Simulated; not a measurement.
## From formation energies to a reaction energy: TaSi6

The calculation used DFT PBE, scalar-relativistic, plane waves, PAW. All cells share a 420 eV cutoff and Γ-centred k meshes spaced at most about 0.3 Å⁻¹ (about 0.25 or finer for metals, 2π included). No spin polarisation.

Formation energies are uncorrected and refer to the elements' standard structures at the same level.

Temperature and zero-point effects are left out. Spin–orbit coupling, which can matter for Ta, is left out.

A trial structure of TaSi6 (reached from: random cell; relaxed: space group Fm-3m (No. 225), a = 8.541 Å) has a formation energy of 0.358 eV/atom. It holds Si–Si units of three or more atoms (shortest 2.48 Å). At its composition the lowest mixture among the elements and 4 reference phases computed alike (others may be missing) consists of these:

```
         phase   source  ΔE_f (eV/atom)
    Si (solid)  element          -0.001
TaSi2 (P6_422)      COD          -0.479
```

The lowest database cell of Si (-0.001) lies slightly below the reference, hence the non-zero entry.

Task: Write the balanced decomposition and find its energy per atom, per formula unit and per mole of formula units.

Result: Balancing Ta and Si gives TaSi6 → 4 Si + TaSi2. The left side holds 7 atoms, and the products take 4/7 (Si) and 3/7 (TaSi2) of them. The mixture therefore lies at 4/7 × (-0.001) + 3/7 × (-0.479) = -0.206 eV/atom. The reaction energy is -0.206 − (0.358) = -0.564 eV/atom. Times 7 atoms that is -3.948 eV per TaSi6, and times 96.485 it is -381 kJ per mole of TaSi6. Decomposition is downhill, so the trial structure is unstable against this mixture.
